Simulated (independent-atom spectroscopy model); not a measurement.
## Microprobe k-ratios of Mn₃C

Material: Mn₃C, density 7.994 g/cm³ (from a DFT-relaxed cell). k-ratios are calculated against notional pure-element standards by Monte Carlo with 8000 tracks; absorption is included, secondary fluorescence is not, and H to Be give no line. Absorption of lines under 1 keV comes from tables that are poor there, so their k-ratios are uncertain by tens of per cent; lines near an edge of the matrix are ill-defined too.

Beam 10 keV at normal incidence, take-off angle 40°.

```
 line  mass share (%)  k-ratio  k / mass fraction  escaping fraction  mean depth (nm)
Mn Kα            93.2    0.906               0.97               0.99               63
 C Kα             6.8   0.0423               0.62               0.31              120
```

Run: 0.36 s of CPU time on 1 thread of Intel(R) Xeon(R) Processor @ 2.60GHz (shared host), peak memory 0.87 GiB. The time includes the standards where they had not yet been cached.
